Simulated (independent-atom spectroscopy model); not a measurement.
Simulated ion backscattering from a thin film (Rutherford cross sections with L'Ecuyer screening, mean atomic weights, no energy loss or resonances); ideal resolution, and atoms about as light as the ion give no peak. Conditions: 2 MeV ⁴He ions, scattering angle 120°.

Question: Which composition gives this spectrum?

```
energy (keV)  relative intensity
        1481                18.8
        1786               100.0
```

In this model the signal per atom, relative to the largest, is 0.188 for the peak at 1481, 1.00 for the peak at 1786.

A. CaPd
B. CaPd₅
C. Ca₃Pd₂
D. Ca₅Pd₂

Answer: A. Assignments: 1481 Ca, 1786 Pd. Intensity over signal per atom gives Ca 18.8/0.188 ≈ 100, Pd 100.0/1.00 ≈ 100, in the ratio 1 : 1.
